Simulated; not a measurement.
## How far is this MgSe3 from the hull?

Level of theory: DFT PBE, scalar-relativistic, plane waves, PAW. Settings: cutoff 420 eV, Γ-centred meshes spaced at most about 0.3 Å⁻¹, and about 0.25 Å⁻¹ or finer for metals (2π included), Gaussian smearing. No spin polarisation.

Energies over the elements count from the elements' standard structures at the same level, with no fitted energy shifts.

All energies are static (0 K, no zero-point motion). The reference form of Se is held partly by dispersion forces, which this level lacks.

The competitors are the elements and 2 reference phases of this chemical system (from databases or known types: MgSe, MgSe2), relaxed at the same level; other known phases may be missing.

The candidate was reached from: CeIn3 type (Pm-3m).

```
Mg Se
1.0
     4.38278    0.00000    0.00000
     0.00000    4.38278    0.00000
     0.00000    0.00000    4.38278
Mg Se
1 3
Direct
  0.00000 0.00000 0.00000
  0.50000 0.00000 0.50000
  0.00000 0.50000 0.50000
  0.50000 0.50000 0.00000
```

**Question.** Where does it stand against these competitors?

**Answer.** Not stable. Its formation energy is 0.077 eV/atom. The lowest competing mixture at this composition is this:

| phase | space group | source | share of atoms | ΔE_f (eV/atom) |
| --- | --- | --- | --- | --- |
| Se | - | element | 0.5000 | 0.000 |
| MgSe | P6_3mc (No. 186) | Materials Project | 0.5000 | -1.261 |

The mixture lies at -0.630 eV/atom, and the candidate lies 0.71 eV/atom above it. The candidate matches no cell in the subsets of the Crystallography Open Database and the Materials Project at hand. The margin is far too high for a likely synthesis.
